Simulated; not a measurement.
Mg$_{2}$ZnO$_{3}$ in space group P-3m1 (No. 164; Mg on 2d, Zn on 1a, O on 2d, O on 1b) at seven volumes, PBEsol in a plane-wave PAW code, shape and atoms relaxed at each. One row is withheld.

| V (Å³/atom) | P (GPa) | gap on the k-mesh (eV) |
|---|---|---|
| 8.619 | ? | ? |
| 8.903 | 11.75 | 3.50 |
| 9.187 | 5.41 | 3.27 |
| 9.471 | 0.00 | 3.06 |
| 9.755 | -4.62 | 2.86 |
| 10.040 | -8.57 | 2.67 |
| 10.324 | -11.95 | 2.49 |

Question: Fit the shown pressures and predict the withheld one.

Answer: P = (3/2)B₀(x^(7/2) − x^(5/2))[1 + (3/4)(B′ − 4)(x − 1)] with x = (V₀/V)^(2/3). Least squares on the six rows gives V₀ = 9.471 Å³/atom, B₀ = 166 GPa, B′ = 4.27. At V = 8.619, x = 1.0649 and P = 19.15 GPa. The run itself gave 19.19 GPa.

Question: Do the same for the gap.

Answer: A parabola in y = ln(V/V₀) gives E_g = 3.06 + (-6.9)y + (3)y² eV; at y = -0.0943 that is 3.74 eV. The run gave 3.75 eV.

The first step of the workflow began from a Materials Project structure, measured or hypothetical; the Crystallography Open Database copy checked does not list it. With Mg and Zn taken as one species the cell has the higher symmetry Fm-3m, so it may be an ordered model of a mixed-site phase. Whether it is the stable phase at ambient conditions was not checked. Symmetry was held in the PBEsol relaxation; of distortions, only those at the zone centre were tested.

Potentials: the later of the program's two PAW sets.
